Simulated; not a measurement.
The relaxed structure here is a generated cell of Si2W: the first start was made by placing the elements on the sites of a structure type, and the end was not matched to a known phase here, so it may be hypothetical. Known forms of Si2W include space group No. 139.

A relaxed structure of Si2W. Space group C2/m (No. 12). Method: r2SCAN (plane waves to 500 eV, PAW, scalar-relativistic).

```cif
data_Si16W8
_chemical_formula_sum 'W8 Si16'
_space_group_name_H-M_alt 'C2/m'
_space_group_IT_number 12
_space_group_name_Hall '-C 2y'
_cell_length_a 11.62208
_cell_length_b 4.88954
_cell_length_c 6.42243
_cell_angle_alpha 90.000
_cell_angle_beta 90.373
_cell_angle_gamma 90.000
loop_
_atom_site_label
_atom_site_type_symbol
_atom_site_symmetry_multiplicity
_atom_site_Wyckoff_symbol
_atom_site_fract_x
_atom_site_fract_y
_atom_site_fract_z
_atom_site_occupancy
W1 W 4 i 0.16140 0.00000 0.74088 1
W2 W 4 i 0.46168 0.00000 0.18388 1
Si1 Si 4 i 0.26120 0.00000 0.39298 1
Si2 Si 4 h 0.50000 0.26608 0.50000 1
Si3 Si 8 j 0.15334 0.24606 0.11175 1
```
(The calculation used a cell of 12 atoms; values per cell refer to that cell.)

For Si2W, the volume per atom is 15.21 Å³, the band gap comes out as no gap (metallic) and the density of states at the Fermi level is about 0.28 states/eV/atom (0.05 eV Fermi–Dirac broadening, 10×10×7 k-mesh). The shortest distances is Si–Si 2.29 Å; Si–W 2.45 Å; W–W 2.53 Å. The k-mesh is 10×10×7.

Band energies at high-symmetry points (eV from the Fermi level; labels of this space group; no spin-orbit coupling), from −5 eV up to 3.5 eV:

```json
[
 {"point": "Γ", "energies": "-4.67 -4.31 -4.08 -3.42 -3.01 -2.97 -2.78 -2.59 -2.44 -2.05 -1.98 -1.43 -1.06 -0.12 -0.02 0.11 1.07 1.75 1.84 1.98 2.19 2.66 2.87"},
 {"point": "C", "energies": "-4.55 -4.41 -4.18 -3.45 -3.09 -3.07 -2.78 -2.53 -2.40 -2.32 -2.19 -1.60 -1.47 -1.36 -0.83 -0.54 -0.27 0.45 0.50 1.23 1.55 2.06 2.43 2.76 3.05 3.37"},
 {"point": "C2", "energies": "-4.55 -4.41 -4.18 -3.45 -3.09 -3.07 -2.78 -2.53 -2.40 -2.32 -2.19 -1.60 -1.47 -1.36 -0.83 -0.54 -0.27 0.45 0.50 1.23 1.55 2.06 2.43 2.76 3.05 3.37"},
 {"point": "Y2", "energies": "-4.16 -4.02 -3.97 -3.68 -3.37 -3.10 -2.95 -2.61 -2.48 -2.45 -2.01 -1.71 -1.43 -1.39 -1.39 -0.41 0.43 0.86 0.95 1.82 2.27 2.92 3.21 3.26 3.40"},
 {"point": "M2", "energies": "-4.82 -4.21 -4.04 -4.03 -3.70 -3.05 -3.02 -2.93 -2.87 -2.72 -2.60 -2.07 -2.01 -1.65 -1.24 -0.87 -0.33 0.32 0.67 1.81 1.94 2.02 2.10 2.14 2.84 3.37"},
 {"point": "D", "energies": "-4.88 -4.78 -4.50 -3.96 -3.45 -3.26 -3.18 -2.94 -2.48 -2.36 -2.22 -1.93 -1.85 -1.49 -1.19 -0.66 -0.06 0.16 0.38 0.50 0.58 0.67 1.28 2.89 3.14 3.16 3.44"},
 {"point": "D2", "energies": "-4.88 -4.78 -4.50 -3.96 -3.45 -3.26 -3.18 -2.94 -2.48 -2.36 -2.22 -1.93 -1.85 -1.49 -1.19 -0.66 -0.06 0.16 0.38 0.50 0.58 0.67 1.28 2.89 3.14 3.16 3.44"},
 {"point": "A", "energies": "-4.47 -4.30 -3.72 -3.72 -3.28 -2.84 -2.58 -2.38 -2.31 -1.94 -1.75 -1.48 -0.83 -0.66 -0.59 0.11 1.80 1.85 1.85 2.22 2.49 2.80 3.01 3.27 3.39"}
]
```

No spin polarisation in the result.

It was reached from a disturbed copy of a P4₂/mnm (No. 136) cell, against which it lies -0.40 eV/atom.
